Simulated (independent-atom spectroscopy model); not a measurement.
**Microprobe k-ratios of LaMg₂**

Material: LaMg₂, density 3.672 g/cm³ (from a cell in the Crystallography Open Database). k-ratios are calculated against notional pure-element standards by Monte Carlo with 8000 tracks; absorption is included, secondary fluorescence is not, and H to Be give no line.

Beam 20 keV at normal incidence, take-off angle 40°.

```csv
line,mass share (%),k-ratio,k / mass fraction,escaping fraction,mean depth (nm)
La Lα,74.1,0.678,0.92,0.90,680
Mg Kα,25.9,0.0857,0.33,0.22,810
```

Run: 0.80 s of CPU time on 1 thread of Intel(R) Xeon(R) Processor @ 2.60GHz (shared host), peak memory 0.87 GiB. The time includes the standards where they had not yet been cached.
